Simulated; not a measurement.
Input file for the program:

Input:
```yaml
crystal:
  lattice:
    - [2.9580425694, 0.0, 0.0]
    - [-1.4790212847, 2.5617400106, 0.0]
    - [0.0, 0.0, 12.8769712534]
  atoms:
    - { symbol: Si, position: [0.3333333333, 0.6666666667, 0.75] }
    - { symbol: Si, position: [0.6666666667, 0.3333333333, 0.25] }
    - { symbol: Mo, position: [0.3333333333, 0.6666666667, 0.0984481557] }
    - { symbol: Mo, position: [0.6666666667, 0.3333333333, 0.5984481557] }
    - { symbol: Mo, position: [0.6666666667, 0.3333333333, 0.9015518443] }
    - { symbol: Mo, position: [0.3333333333, 0.6666666667, 0.4015518443] }
    - { symbol: N, position: [0.0, 0.0, 0.0] }
    - { symbol: N, position: [0.0, 0.0, 0.5] }
kpoints:
  mp_grid: { grid: [16, 16, 4] }
  band_path:
    path:
      - [[0.0, 0.0, 0.0], [0.5, 0.0, 0.0], [0.3333333333, 0.3333333333, 0.0], [0.0, 0.0, 0.0], [0.0, 0.0, 0.5], [0.5, 0.0, 0.5], [0.3333333333, 0.3333333333, 0.5], [0.0, 0.0, 0.5]]  # Γ-M-K-Γ-A-L-H-A
      - [[0.5, 0.0, 0.5], [0.5, 0.0, 0.0]]  # L-M
      - [[0.3333333333, 0.3333333333, 0.5], [0.3333333333, 0.3333333333, 0.0]]  # H-K
    npoints: 12
basis: { xc_grid: 2 }
hamiltonian:
  xc: pbesol
  pseudopotentials: { paw: { folder: ./paw }, kind: paw }
scf:
  n_extra_bands: 16
  convergence: { dr2_threshold: 0.0000000001 }
  occupations: { method: gaussian, width: 0.05 }
checkpoint: { write: metal.run }
output:
  forces: true
  stress: true
  eigenvalues: true
  cutoff_correction: 700 eV
  dos:
    e_range: [-15.0, 12.0]
    de: 0.05
    nscf_kmesh: { grid: [24, 24, 5] }
    projected: { site_lists: { cell: [Mo, N, Si] } }
```

Output (shortened):

```
Pseudopotential: Si, paw, valence charge 4
Pseudopotential: Mo, paw, valence charge 14
Pseudopotential: N, paw, valence charge 5
Functional definition: PBEsol
Crystal: 8 atoms, lattice volume = 97.578 Å³
Basis set: ecut = 420 eV, 1855 PW (Γ), exchange–correlation on 40×40×180 points (8 copies of the dense FFT grid, shifted against one another)
Bands: 53, of which v1, the nominal top of the filled ones, is band 37 counted from 1 (36 counted from 0)
Symmetry: 24 space group operations
Space group: P63/mmc (ITA 194), of the structure as read, at distance tolerance 4.6e-5 Å
k-points: 90 of 1024
SCF iter   1: F=—  HF=-21600.923438 eV  |F-HF|=—  |Δ(HF+E_count)|=         —  Δρ=1.30e-1  dr2=5.33e1  ethr=3.10e-3  ⟨swp⟩=5.6  Hψ=20200  notcnv=0  defer=119
preconditioner: auto → Kerker (q_TF=auto, 2.605 Å⁻¹)
SCF iter   2: F=—  HF=-21595.032123 eV  |F-HF|=—  |Δ(HF+E_count)|=    5.89e0  Δρ=7.32e-2  dr2=1.95e1  ethr=3.10e-3  ⟨swp⟩=3.8  Hψ=9507  notcnv=0  defer=850
SCF iter   3: F=—  HF=-21592.121283 eV  |F-HF|=—  |Δ(HF+E_count)|=    2.91e0  Δρ=1.30e-2  dr2=3.67e-1  ethr=3.10e-3  ⟨swp⟩=3.4  Hψ=8725  notcnv=0  defer=851
SCF iter   4: F=—  HF=-21592.049673 eV  |F-HF|=—  |Δ(HF+E_count)|=   7.16e-2  Δρ=3.84e-3  dr2=3.68e-2  ethr=4.96e-4  ⟨swp⟩=2.9  Hψ=7797  notcnv=0  defer=800
SCF iter   5: F=—  HF=-21592.044246 eV  |F-HF|=—  |Δ(HF+E_count)|=   5.43e-3  Δρ=1.23e-3  dr2=1.89e-3  ethr=4.97e-5  ⟨swp⟩=2.1  Hψ=6072  notcnv=0  defer=795
SCF iter   6: F=—  HF=-21592.043828 eV  |F-HF|=—  |Δ(HF+E_count)|=   4.17e-4  Δρ=2.47e-4  dr2=7.73e-5  ethr=2.55e-6  ⟨swp⟩=2.0  Hψ=5630  notcnv=0  defer=795
SCF iter   7: F=—  HF=-21592.043840 eV  |F-HF|=—  |Δ(HF+E_count)|=   1.19e-5  Δρ=3.14e-5  dr2=6.76e-7  ethr=1.04e-7  ⟨swp⟩=2.0  Hψ=5510  notcnv=0  defer=795
SCF iter   8: F=—  HF=-21592.043840 eV  |F-HF|=—  |Δ(HF+E_count)|=   6.92e-7  Δρ=6.29e-6  dr2=4.66e-8  ethr=9.14e-10  ⟨swp⟩=2.3  Hψ=6281  notcnv=0  defer=795
SCF iter  10: F=-21592.043840 eV  HF=-21592.043840 eV  |F-HF|=1.09e-11  |Δ(HF+E_count)|=  4.33e-10  Δρ=2.60e-7  dr2=4.72e-11  ethr=1.00e-12  ⟨swp⟩=11.7  Hψ=23663  notcnv=0
SCF 1 converged in 10 iterations: F = -21592.043840 eV  dr2 = 4.72e-11
NSCF: frozen V_eff on 111 k-points
NSCF: frozen V_eff on 183 k-points
SCF converged after 10 iterations
Free energy (F): -21592.043840 eV
Harris-Foulkes:  -21592.043840 eV  (|F-HF|=1.09e-11)
Internal energy: -21592.033594 eV  (E = F + TS)
E sigma→0 (E₀):  -21592.038717 eV
Entropy (-TS):   -0.010245 eV (-1.281 meV/atom)
Estimated correction to a cutoff of 700 eV: -0.009464 eV
Fermi energy:    18.640341 eV
--- Per-component energies (eV) ---
  E_band       = -209.025888
  E_kinetic    = 2039.843002
  E_local      = -4867.788406  (includes V_loc(G=0)·N_el)
  E_nonlocal   = 719.257141
  E_hartree    = 1857.680758
  E_xc         = -935.073177
  E_vxc        = -1128.649823  (∫ρ·V_xc dr)
  E_paw        = -13859.516608  (= ΣΔE_a)
  E_vpaw       = -687.051466  (= ΣTr[D̂ρ^β])
  E_aug_tail   = 0.002083  (compensation charges beyond the density's cutoff)
  E_ewald      = -6547.394906
  E_core_change = 0.956519  (= ΣΔE_core)
  E_smearing   = -0.010245  (= −TS)
  E_closure    = 0.000000  (closes the sum)
  Σ components = -21592.043840   (vs F -21592.043840, Δ=0.00e0)
  [band-id]    e_kinetic+e_local+e_nonlocal+2·e_hartree+e_vxc+e_vpaw+e_augmentation_tail = -209.025953   (vs E_band -209.025888, Δ=-6.44e-5)
--- Forces (eV/Å), atoms counted from 1 ---
  atom   1  Si     0.00000000     0.00000000     0.00000000
  atom   2  Si     0.00000000     0.00000000     0.00000000
  atom   3  Mo     0.00000000     0.00000000     0.03368207
  atom   4  Mo     0.00000000     0.00000000     0.03368207
  atom   5  Mo     0.00000000     0.00000000    -0.03368207
  atom   6  Mo     0.00000000     0.00000000    -0.03368207
  atom   7  N      0.00000000     0.00000000     0.00000000
  atom   8  N      0.00000000     0.00000000     0.00000000
  max |Σ_I F_I| component: 0.0 eV/Å
--- Stress (GPa, compression-positive) ---
        0.012788       0.000000       0.000000
        0.000000       0.012788       0.000000
        0.000000       0.000000       0.025678
  P = ⅓ Tr σ = 0.0171 GPa (0.171 kbar)
--- Band table (eV; the first three rows and the last of 90) ---
  k-point 0: bands = ["-42.8726", "-42.8719", "-42.8197", "-42.8190", "-17.3522", "-17.3306", "-16.8962", "-16.8725", "-16.6548", "-16.6548", "-16.6539", "-16.6539", "-16.6220", "-16.6220", "-16.6212", "-16.6212", "1.6728", "1.7316", "7.1769", "7.5490", …
  k-point 1: bands = ["-42.8725", "-42.8720", "-42.8196", "-42.8191", "-17.3492", "-17.3339", "-16.8926", "-16.8758", "-16.6547", "-16.6547", "-16.6541", "-16.6541", "-16.6219", "-16.6219", "-16.6213", "-16.6213", "1.6813", "1.7228", "7.2251", "7.4867", …
  k-point 2: bands = ["-42.8723", "-42.8723", "-42.8194", "-42.8194", "-17.3417", "-17.3417", "-16.8841", "-16.8841", "-16.6544", "-16.6544", "-16.6544", "-16.6544", "-16.6216", "-16.6216", "-16.6216", "-16.6216", "1.7019", "1.7019", "7.3491", "7.3491", …
  k-point 89: bands = ["-42.7407", "-42.7407", "-42.7366", "-42.7366", "-17.2867", "-17.2867", "-17.2095", "-17.2095", "-17.1663", "-17.1663", "-17.0858", "-17.0858", "-16.9052", "-16.9052", "-16.8767", "-16.8767", "2.4191", "2.4191", "10.8580", "10.8580", …
```

Cost: roughly 70 core-seconds on shared cores.

Space group P6_3/mmc. The start of the workflow was typed in or built on a structure type; neither database checked (COD, Materials Project) lists it. Its standing as an ambient phase is unchecked. The PBEsol relaxation kept the symmetry of its start; its stability against distortions is not shown here. The run is not spin-polarised. Spin–orbit coupling is left out wherever it is not named.

Potentials: the earlier of the program's two PAW sets. The files were generated under PBE; for other functionals the program regenerates the frozen cores, and for LDA and PBEsol the local potential too.

The program is a plane-wave DFT code.
